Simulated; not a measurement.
Input file for the unnamed code:

Unnamed-code input:
```yaml
crystal:
  lattice:
    - [4.73061, 0.0, 0.0]
    - [0.0, 4.73061, 0.0]
    - [0.0, 0.0, 4.73061]
  atoms:
    - { symbol: Ag, position: [0.75, 0.75, 0.75] }
    - { symbol: Ag, position: [0.75, 0.25, 0.25] }
    - { symbol: Ag, position: [0.25, 0.25, 0.75] }
    - { symbol: Ag, position: [0.25, 0.75, 0.25] }
    - { symbol: O, position: [0.0, 0.0, 0.0] }
    - { symbol: O, position: [0.5, 0.5, 0.5] }
kpoints:
  mp_grid: { grid: [5, 5, 5] }
basis: { xc_grid: 2 }
hamiltonian:
  xc: pbe
  pseudopotentials: { kind: paw }
scf:
  occupations: { method: gaussian, width: 0.05 }
relax:
  f_tol: 0.02
  max_steps: 150
  cell: {}
output: { eigenvalues: true }
```

Output (shortened):

```
Relaxation: its limit of steps is 150 (relax.max_steps)
Pseudopotentials: kind: paw
Pseudopotential: Ag, paw, valence charge 19
Pseudopotential: O, paw, valence charge 6
Functional definition: PBE
Crystal: 6 atoms, lattice volume = 105.865 Å³
Basis set: ecut = 420 eV, 2103 PW (Γ), exchange–correlation on 64×64×64 points (8 copies of the dense FFT grid, shifted against one another)
Bands: 53, of which v1, the nominal top of the filled ones, is band 44 counted from 1 (43 counted from 0)
Symmetry: 48 space group operations
Space group: Pn-3m (ITA 224), of the structure as read, at distance tolerance 4.7e-5 Å
k-points: 10 of 125
Initial wavefunctions: pseudopotential atomic-orbital guess
Eigensolver: davidson
Functional: x = pbe(κ = 0.804, μ = 0.2195149727645171), c = pbe(β = 0.06672455060314922)
all-band conjugate gradients solve this SCF's bands
SCF 1 converged in 7 iterations: F = -31492.618334 eV  dr2 = 1.63e-8
relax step   1: F+E_penalty+E_count = -31492.61833408 eV  Δ(F+E_penalty+E_count) = +0.000e0 eV  max|allowed force component| = 1.927e-18 eV/Å  Δτ_max = 0.0000 Å  P = +4.134 GPa  Ω = 105.865 Å³  (7 SCF iters, dr2 threshold 1.00e-7 eV, accepted)
density extrapolation: transplant  |δρ|_rms = 3.201e-2 e/Å³  SAD shift = 5.683e-2 e/Å³
Crystal: 6 atoms, lattice volume = 110.017 Å³
Basis set: ecut = 420 eV, 2109 PW (Γ), exchange–correlation on 64×64×64 points (8 copies of the dense FFT grid, shifted against one another)
Initial density: handed on by an earlier stage of this run
Initial wavefunctions: those handed on with the density
SCF 2 converged in 6 iterations: F = -31492.674101 eV  dr2 = 5.15e-7
relax step   2: F+E_penalty+E_count = -31492.67410107 eV  Δ(F+E_penalty+E_count) = -5.577e-2 eV  max|allowed force component| = 4.703e-17 eV/Å  Δτ_max = 0.0000 Å  P = +0.850 GPa  Ω = 110.017 Å³  energy of the carried Pulay correction = -7.291e-3 eV  (6 SCF …
density extrapolation: transplant  |δρ|_rms = 3.141e-2 e/Å³  SAD shift = 1.488e-2 e/Å³
Crystal: 6 atoms, lattice volume = 111.146 Å³
SCF 3 converged in 5 iterations: F = -31492.675386 eV  dr2 = 5.71e-7
relax step   3: F+E_penalty+E_count = -31492.67538640 eV  Δ(F+E_penalty+E_count) = -1.285e-3 eV  max|allowed force component| = 4.125e-17 eV/Å  Δτ_max = 0.0000 Å  P = +0.071 GPa  Ω = 111.146 Å³  energy of the carried Pulay correction = -9.224e-3 eV  (5 SCF …
density extrapolation: transplant  |δρ|_rms = 3.125e-2 e/Å³  SAD shift = 1.366e-3 e/Å³
Crystal: 6 atoms, lattice volume = 111.250 Å³
SCF 4 converged in 5 iterations: F = -31492.675232 eV  dr2 = 5.03e-9
relax step   4: F+E_penalty+E_count = -31492.67523245 eV  Δ(F+E_penalty+E_count) = +1.539e-4 eV  max|allowed force component| = 4.279e-17 eV/Å  Δτ_max = 0.0000 Å  P = +0.002 GPa  Ω = 111.250 Å³  energy of the carried Pulay correction = -9.402e-3 eV  (5 SCF …
Crystal: 6 atoms, lattice volume = 111.250 Å³
Basis set: ecut = 420 eV, 2109 PW (Γ), exchange–correlation on 72×72×72 points (8 copies of the dense FFT grid, shifted against one another)
Initial wavefunctions: pseudopotential atomic-orbital guess (no wavefunctions were taken with the density)
SCF 5 converged in 6 iterations: F = -31492.686852 eV  dr2 = 3.91e-11
relax step   5: F+E_penalty+E_count = -31492.68685152 eV  Δ(F+E_penalty+E_count) = -1.162e-2 eV  max|allowed force component| = 4.472e-17 eV/Å  Δτ_max = 0.0000 Å  P = +0.142 GPa  Ω = 111.250 Å³  stress off target by 1.42e-1 GPa  SCF on the basis re-selected …
density extrapolation: transplant  |δρ|_rms = 3.123e-2 e/Å³  SAD shift = 2.792e-3 e/Å³
Crystal: 6 atoms, lattice volume = 111.464 Å³
SCF 6 converged in 5 iterations: F = -31492.686576 eV  dr2 = 1.87e-8
relax step   6: F+E_penalty+E_count = -31492.68657616 eV  Δ(F+E_penalty+E_count) = +2.754e-4 eV  max|allowed force component| = 1.850e-17 eV/Å  Δτ_max = 0.0000 Å  P = +0.005 GPa  Ω = 111.464 Å³  energy of the carried Pulay correction = -3.731e-4 eV  (5 SCF …
Crystal: 6 atoms, lattice volume = 111.464 Å³
SCF 7 converged in 5 iterations: F = -31492.686705 eV  dr2 = 3.18e-11
relax step   7: F+E_penalty+E_count = -31492.68670471 eV  Δ(F+E_penalty+E_count) = -1.285e-4 eV  max|allowed force component| = 1.927e-17 eV/Å  Δτ_max = 0.0000 Å  P = +0.007 GPa  Ω = 111.464 Å³  stress off target by 6.86e-3 GPa  SCF on the basis re-selected …
SCF converged after 5 iterations
Stability not checked: this state was not tested for a lower state beside it, because too few of the mixer's solves of this state at the end of the SCF gave a …
Free energy (F): -31492.686705 eV
Harris-Foulkes:  -31492.686705 eV  (|F-HF|=1.82e-11)
Internal energy: -31492.686056 eV  (E = F + TS)
E sigma→0 (E₀):  -31492.686381 eV
Entropy (-TS):   -0.000648 eV (-0.108 meV/atom)
Fermi energy:    9.900193 eV
--- Per-component energies (eV) ---
  E_band       = -1401.215098
  E_kinetic    = 2452.714811
  E_local      = -11997.997207  (includes V_loc(G=0)·N_el)
  E_nonlocal   = 422.713090
  E_hartree    = 5280.727996
  E_xc         = -880.186866
  E_vxc        = -1118.406370  (∫ρ·V_xc dr)
  E_paw        = -15926.998761  (= ΣΔE_a)
  E_vpaw       = -1721.701903  (= ΣTr[D̂ρ^β])
  E_aug_tail   = 0.006105  (compensation charges beyond the density's cutoff)
  E_ewald      = -10843.665223
  E_smearing   = -0.000648  (= −TS)
  E_closure    =  0.000000  (closes the sum)
  Σ components = -31492.686705   (vs F -31492.686705, Δ=0.00e0)
--- Forces (eV/Å), atoms counted from 1 ---
  atom   1  Ag     0.00000000     0.00000000     0.00000000
  atom   2  Ag     0.00000000     0.00000000     0.00000000
  atom   3  Ag     0.00000000     0.00000000     0.00000000
  atom   4  Ag     0.00000000     0.00000000     0.00000000
  atom   5  O      0.00000000     0.00000000     0.00000000
  atom   6  O      0.00000000     0.00000000     0.00000000
  max |Σ_I F_I| component: 6.94e-18 eV/Å
--- Stress (GPa, compression-positive) ---
        0.006862       0.000000       0.000000
        0.000000       0.006862       0.000000
        0.000000       0.000000       0.006862
  P = ⅓ Tr σ = 0.0069 GPa (0.069 kbar)
  The stress holds the Pulay correction. Without it, at fixed plane waves, as pw.x and ABINIT print it: P = -0.2741 GPa
  The stress includes an estimate of the error left by incomplete SCF convergence (largest component 0.0001 GPa).
--- Band table (eV; the first three rows and the last of 10) ---
  k-point 0: bands = ["-80.9257", "-80.9240", "-80.9240", "-80.9240", "-44.5012", "-44.4803", "-44.4803", "-44.4803", "-44.3996", "-44.3996", "-44.3883", "-44.3883", "-44.3883", "-44.3829", "-44.3829", "-44.3829", "-8.5385", "-7.9361", "3.5282", "3.5282", …
  k-point 1: bands = ["-80.9256", "-80.9242", "-80.9240", "-80.9240", "-44.4992", "-44.4823", "-44.4803", "-44.4803", "-44.3985", "-44.3980", "-44.3894", "-44.3879", "-44.3879", "-44.3845", "-44.3833", "-44.3833", "-8.4834", "-7.9962", "3.6510", "3.6510", …
  k-point 2: bands = ["-80.9251", "-80.9246", "-80.9240", "-80.9240", "-44.4940", "-44.4875", "-44.4802", "-44.4802", "-44.3957", "-44.3939", "-44.3922", "-44.3888", "-44.3872", "-44.3872", "-44.3842", "-44.3842", "-8.3367", "-8.1508", "3.9417", "3.9417", …
  k-point 9: bands = ["-80.9246", "-80.9244", "-80.9244", "-80.9244", "-44.5005", "-44.4817", "-44.4803", "-44.4803", "-44.3976", "-44.3976", "-44.3968", "-44.3847", "-44.3847", "-44.3840", "-44.3836", "-44.3836", "-8.4563", "-8.0027", "3.6995", "3.6995", …
  band table: 53 of 53 bands, residual norms ≤ 1.0e-3 eV
--- Relaxed structure (5 steps of the walk, 5 accepted, 2 SCFs on fresh bases) ---
  F+E_penalty+E_count = -31492.68670471 eV   max|allowed force component| = 1.927e-17 eV/Å   (the final SCF, on the basis selected at the relaxed cell)
to start a new deck from the relaxed geometry:
  cell:  # Å, volume = 111.4644 Å³
    - [4.8125890005591545, 0.0, 0.0]
    - [0.0, 4.8125890005591545, 0.0]
    - [0.0, 0.0, 4.8125890005591545]
  atoms:
    - { symbol: Ag, position: [0.75, 0.75, 0.75] }
    - { symbol: Ag, position: [0.75, 0.24999999999999997, 0.24999999999999997] }
    - { symbol: Ag, position: [0.24999999999999997, 0.24999999999999997, 0.75] }
    - { symbol: Ag, position: [0.24999999999999997, 0.75, 0.24999999999999997] }
    - { symbol: O, position: [0.0, 0.0, 0.0] }
    - { symbol: O, position: [0.49999999999999994, 0.49999999999999994, 0.49999999999999994] }
```

Cost: roughly 27 core-seconds on shared cores.

Symmetry was held in the PBE relaxation. No spin polarisation was allowed. Spin–orbit coupling is left out wherever it is not named.

Potentials: the later of the program's two PAW sets.

The unnamed code is a plane-wave DFT program.
